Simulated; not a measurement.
PbF4:
```xyz
5
Lattice="-2.1426 2.1426 3.9239 2.1426 -2.1426 3.9239 2.1426 2.1426 -3.9239" Properties=species:S:1:pos:R:3 pbc="T T T"
Pb     0.0000     0.0000     0.0000
F      0.0000     0.0000     5.8770
F      0.0000     0.0000     1.9708
F      0.0000     2.1426     0.0000
F      2.1426     0.0000     0.0000
```

Relaxed with r²SCAN+D4. Independent-particle spectrum: no excitons, no local fields, no scissors shift; 0.1 eV broadening; ε₁ of the summed bands alone.

### Question
Tabulate the dielectric function from r²SCAN+D4 (plane waves, PAW).

### Answer


```
E (eV)  ε₁ xx  ε₂ xx  ε₁ zz  ε₂ zz
------  -----  -----  -----  -----
0.0      2.58   0.00   3.17   0.00
0.3      2.58   0.00   3.17   0.00
0.6      2.59   0.00   3.19   0.00
0.9      2.61   0.00   3.21   0.00
1.2      2.63   0.00   3.25   0.00
1.5      2.67   0.00   3.30   0.00
1.8      2.71   0.00   3.37   0.00
2.1      2.78   0.00   3.46   0.00
2.4      2.87   0.00   3.58   0.00
2.7      3.04   0.00   3.75   0.00
3.0      3.34   0.30   4.02   0.01
3.3      3.18   0.55   4.57   0.12
3.6      3.10   0.59   4.80   1.17
3.9      3.23   0.57   4.36   1.57
4.2      3.41   0.82   4.09   1.68
4.5      3.56   1.04   3.96   1.70
4.8      4.16   1.69   3.99   1.70
5.1      2.40   3.54   4.27   1.69
5.4      1.11   2.17   4.98   1.90
5.7      1.23   1.26   7.25   4.80
6.0      1.56   0.78   2.00   5.25
6.3      2.20   0.63   2.22   4.45
6.6      2.35   1.16   1.11   4.60
6.9      2.39   1.52   0.92   4.10
7.2      2.16   2.00   0.64   4.77
7.5      0.79   2.32  -2.04   3.68
7.8      0.63   1.13  -1.45   1.79
8.1      0.88   0.72  -0.89   1.08
8.4      1.05   0.51  -0.51   0.72
8.7      1.17   0.12  -0.16   0.27
9.0      1.62   0.04   0.40   0.00
9.3      1.92   0.03   0.83   0.00
9.6      2.26   0.03   1.23   0.00
9.9      2.79   0.14   1.84   0.14
10.2     3.65   0.88   2.27   1.12
10.5     2.71   2.50   1.11   1.20
10.8     1.97   1.90   1.19   0.89
11.1     2.07   1.97   1.33   0.82
11.4     1.07   2.10   1.41   0.77
11.7     1.32   1.53   1.81   0.76
12.0     1.16   1.71   2.41   1.63
```

### Question
From ε at 4.9 eV (xx: 4.27 + 2.57i), find n, k, the normal reflectivity and the absorption coefficient.

### Answer
n = 2.15, k = 0.597, R = 16 %, α = 2kE/ħc = 300000 cm⁻¹.

With all bands, ε∞ without local fields is 2.82 (xx = yy), 3.41 (zz).

Space group I4/mmm. The workflow started from a Materials Project entry (that database holds measured and hypothetical structures alike); the Crystallography Open Database files this formula in space group No. 139, but the cells were not matched. Its standing as an ambient phase is unchecked. The r²SCAN+D4 relaxation kept the symmetry of its start; whether a distortion lowers the energy is not shown. Spin–orbit coupling is left out wherever it is not named.

Potentials: the later of the program's two PAW sets.
